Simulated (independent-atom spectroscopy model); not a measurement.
Simulated: specular X-ray reflectivity by Parratt recursion with Névot-Croce roughness and Henke factors; no beam divergence or background; θ is the grazing angle of incidence, not 2θ. Photon energy 8047.8 eV (λ = 1.5406 Å).

Q: A film of Al lies on SrTiO₃ (density 5.12 g/cm³, roughness 0.75 nm). What thickness, density and surface roughness give this curve?

(θ (°), log₁₀ R): (0.070, 0.00), (0.090, -0.01), (0.110, -0.01), (0.130, -0.01), (0.150, -0.01), (0.170, -0.02), (0.190, -0.02), (0.210, -0.03), (0.230, -0.06), (0.250, -1.04), (0.270, -0.14), (0.290, -0.44), (0.310, -0.32), (0.330, -0.71), (0.350, -1.88), (0.370, -1.59), (0.390, -1.28), (0.410, -1.49), (0.430, -2.39), (0.450, -2.59), (0.470, -1.87), (0.490, -1.84), (0.510, -2.24), (0.530, -3.76), (0.550, -2.64), (0.570, -2.23), (0.590, -2.29), (0.610, -2.76), (0.630, -4.06), (0.650, -2.90), (0.670, -2.57), (0.690, -2.64), (0.710, -3.10), (0.730, -4.13), (0.750, -3.19), (0.770, -2.87), (0.790, -2.92), (0.810, -3.34), (0.830, -4.22), (0.850, -3.49)

A: The curve was made with thickness 41.6 nm, density 2.67 g/cm³ and roughness 0.26 nm. In a fit the fringe spacing fixes the thickness, the fringe contrast the density (the film is lighter than the substrate, whose critical angle can dominate), and the decay at high angle the roughness. Three successive clear minima on this grid, from 0.63° to 0.83°, give λ/(2Δsin θ) ≈ 44 nm without a refraction correction.
